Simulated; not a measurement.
Ti2F2N:
```
CELL_PARAMETERS angstrom
      3.06112     0.00000     0.00000
     -1.53056     2.65101     0.00000
      0.00000     0.00000    36.00000
ATOMIC_POSITIONS crystal
  F  0.33333 0.66667 0.43575
  Ti 0.66667 0.33333 0.47041
  N  0.00000 0.00000 0.50000
  Ti 0.33333 0.66667 0.52959
  F  0.66667 0.33333 0.56425
```
Free-standing layer in the xy plane with vacuum along z and no interaction between images.

In-plane strain on the PBE-relaxed layer, atoms relaxed; the unnamed program at the PBE level (PAW). Strained cells keep their symmetry and size, so buckling under compression is not allowed; words on stability below refer to the unstrained layer.

```
strain x / y (%)  ΔE (meV/atom)  tension xx (N/m)  tension yy (N/m)  thickness (Å)  work function (eV)
----------------  -------------  ----------------  ----------------  -------------  ------------------
-4 / -4                     [?]               [?]               [?]            [?]                 [?]
-2 / -2                     7.3             -3.48             -3.48           4.73                4.50
-1 / 0                      0.9             -1.71             -0.60           4.65                4.45
0 / 0                       0.0              0.00              0.00           4.63                4.46
1 / 0                       0.8              1.62              0.64           4.61                4.47
2 / 2                       9.1              4.37              4.37           4.55                4.50
4 / 4                       [?]               [?]               [?]            [?]                 [?]
```

Problem. Fill in the missing entries.

Solution. 
- -4 / -4, ΔE (meV/atom): 30.0
- -4 / -4, tension xx (N/m): -8.32
- -4 / -4, tension yy (N/m): -8.32
- -4 / -4, thickness (Å): 4.83
- -4 / -4, work function (eV): 4.58
- 4 / 4, ΔE (meV/atom): 35.5
- 4 / 4, tension xx (N/m): 8.18
- 4 / 4, tension yy (N/m): 8.18
- 4 / 4, thickness (Å): 4.49
- 4 / 4, work function (eV): 4.55

Space group P-3m1 (M2XT2 MXene (fcc sites)-type). The layer was typed in or built on a layer type; whether it exists free-standing was not checked. The cell was relaxed with PBE under the symmetry of its start; whether a distortion lowers the energy is not shown. The workflow began spin-polarised and lost its moments.

Potentials: the later of the program's two PAW sets.
